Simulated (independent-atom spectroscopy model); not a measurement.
X-ray reflectivity of Pd / Si

Model calculation of the specular X-ray reflectivity by Parratt recursion with Névot-Croce roughness and Henke factors; no beam divergence or background; θ is the grazing angle of incidence, not 2θ. Photon energy 8047.8 eV; layers from the top.

```tsv
layer	density (g/cm³)	thickness (nm)	roughness of its top (nm)
Pd	10.91	1.73	0.15
Si	2.33	substrate	0.46
```

```
θ (°)  log₁₀ R
  0.1    -0.02
 0.15    -0.04
  0.2    -0.07
 0.25    -0.49
  0.3    -0.76
 0.35    -0.95
  0.4    -1.10
 0.45    -1.22
  0.5    -1.34
 0.55    -1.44
  0.6    -1.54
 0.65    -1.63
  0.7    -1.72
 0.75    -1.80
  0.8    -1.88
 0.85    -1.96
  0.9    -2.04
 0.95    -2.12
    1    -2.20
 1.05    -2.27
  1.1    -2.35
 1.15    -2.42
  1.2    -2.50
 1.25    -2.58
  1.3    -2.65
 1.35    -2.73
  1.4    -2.81
 1.45    -2.89
  1.5    -2.97
 1.55    -3.05
  1.6    -3.13
 1.65    -3.22
  1.7    -3.30
 1.75    -3.39
  1.8    -3.48
 1.85    -3.56
  1.9    -3.65
 1.95    -3.74
    2    -3.83
 2.05    -3.91
  2.1    -4.00
 2.15    -4.08
  2.2    -4.16
 2.25    -4.24
  2.3    -4.31
 2.35    -4.37
  2.4    -4.43
 2.45    -4.48
  2.5    -4.52
 2.55    -4.56
  2.6    -4.59
 2.65    -4.61
  2.7    -4.63
 2.75    -4.65
  2.8    -4.67
 2.85    -4.69
  2.9    -4.70
 2.95    -4.72
    3    -4.74
 3.05    -4.75
```

The reflectivity stays below one half from 0.25° on. Away from its ends the grid shows no minima deeper than 0.02 in log₁₀ R, and log₁₀ R is -4.8 at 3.05°.
